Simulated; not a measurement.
**Cd3Ir: what symmetry allows forces and stress to be**

```yaml
crystal:
  lattice:
    - [-2.29130, 2.29130, 4.81799]
    - [2.08356, -2.08356, 4.62382]
    - [2.12647, 1.91872, -4.72091]
  atoms:
    - { symbol: Cd, position: [0.74340, 0.24340, 0.48680] }
    - { symbol: Cd, position: [0.24762, 0.74762, 0.49524] }
    - { symbol: Cd, position: [0.49156, 0.49156, 0.98311] }
    - { symbol: Ir, position: [0.01742, 0.01742, 0.03484] }
```

Level of theory: DFT PBEsol, scalar-relativistic, plane waves, PAW.

Cutoff 420 eV; k points 12×12×12 on the computed 4-atom cell (Γ-centred); Gaussian smearing, width 0.10 eV; no spin polarisation.

This distorted cell has space group C2, with 2 operations.

Task: Without a calculation: in which directions can each atom feel a force?

Result: A force must be left unchanged by every operation that keeps its atom in place, so it lies in the space that those operations leave fixed. Atoms that the group maps onto each other feel forces of one size.
```
atom site symmetry operations at the site equivalent to atom allowed force (Cartesian)
 Cd1              2                       2                   1   along (0.71, 0.71, 0.00)
 Cd2              2                       2                   2   along (0.71, 0.71, 0.00)
 Cd3              2                       2                   3   along (0.71, 0.71, 0.00)
 Ir4              2                       2                   4   along (0.71, 0.71, 0.00)
```

That leaves 4 independent force components of 12, tied by 1 condition that the forces sum to zero, so 3 remain. A relaxation in this cell that keeps the symmetry moves the atoms in these directions alone.

Task: And the stress tensor?

Result: It must be invariant under the point group, which leaves 4 independent components: xx = yy. Further linear relations between components hold in this frame.

Task: Do the computed values obey this?

Result: Yes. Forces (eV/Å):
```
Cd1  0.182  0.182  0.000
Cd2 -0.166 -0.166  0.000
Cd3  0.389  0.389  0.000
Ir4 -0.405 -0.405  0.000
```

Stress (GPa, compression positive, xx yy zz yz xz xy): -11.09 -11.09 -14.84 -0.76 0.76 4.06. The program imposes the same operations on density, forces and stress, so this confirms the analysis and is no independent test of the calculation.

Spin–orbit coupling is left out, which can shift energies with elements as heavy as these.

Cost: the PBEsol single point behind this (4 atoms in its input) took 4.5 min of wall time on one thread (processor not recorded). The program was a development build.
